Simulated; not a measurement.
B$_{2}$O$_{3}$:
```yaml
crystal:
  lattice:
    - [4.34252, 0.00000, 0.00000]
    - [-2.17126, 3.76073, 0.00000]
    - [0.00000, 0.00000, 8.39010]
  atoms:
    - { symbol: B, position: [0.77030, 0.60254, 0.77528] }
    - { symbol: B, position: [0.39746, 0.16775, 0.10862] }
    - { symbol: B, position: [0.83225, 0.22970, 0.44195] }
    - { symbol: B, position: [0.60254, 0.77030, 0.22472] }
    - { symbol: B, position: [0.16775, 0.39746, 0.89138] }
    - { symbol: B, position: [0.22970, 0.83225, 0.55805] }
    - { symbol: O, position: [0.14370, 0.54574, 0.46200] }
    - { symbol: O, position: [0.45426, 0.59796, 0.79533] }
    - { symbol: O, position: [0.40204, 0.85630, 0.12866] }
    - { symbol: O, position: [0.54574, 0.14370, 0.53800] }
    - { symbol: O, position: [0.59796, 0.45426, 0.20467] }
    - { symbol: O, position: [0.85630, 0.40204, 0.87134] }
    - { symbol: O, position: [0.00000, 0.84006, 0.66667] }
    - { symbol: O, position: [0.15994, 0.15994, 0.00000] }
    - { symbol: O, position: [0.84006, 0.00000, 0.33333] }
```

Relaxed with r²SCAN. Special points in fractions of this cell's reciprocal vectors: Γ (0.000, 0.000, 0.000); M (0.500, 0.000, 0.000); K (0.333, 0.333, 0.000); A (0.000, 0.000, 0.500); L (0.500, 0.000, 0.500); H (0.333, 0.333, 0.500).

Task: List the band energies nearest the valence-band maximum at these points for r²SCAN in a plane-wave PAW code.

Result: In eV from the valence-band maximum; about four levels below and three above (degenerate sets whole), none deeper than 8.9 eV; points with the same levels are listed once.

| k | below | above |
|---|---|---|
| Γ | -0.47 -0.47 -0.32 -0.31 | 7.44 7.70 7.70 |
| M | -0.22 -0.19 -0.13 -0.05 | 7.83 8.91 9.39 |
| K | -0.38 -0.38 -0.12 -0.11 -0.11 | 8.42 8.42 9.60 |
| A | -0.54 -0.54 -0.24 -0.24 | 7.35 7.35 8.15 |
| L | -0.23 -0.12 -0.07 -0.05 | 7.78 8.95 9.59 |
| H | -0.41 -0.40 -0.40 -0.32 -0.08 -0.08 | 8.11 9.08 9.08 |

Space group P3_121. The workflow started from a Materials Project entry (that database holds measured and hypothetical structures alike); the Crystallography Open Database files this formula in space group No. 152, but the cells were not matched. Its standing as an ambient phase is unchecked. Symmetry was held in the r²SCAN relaxation; its stability against distortions is not shown here.

Potentials: the earlier of the program's two PAW sets.
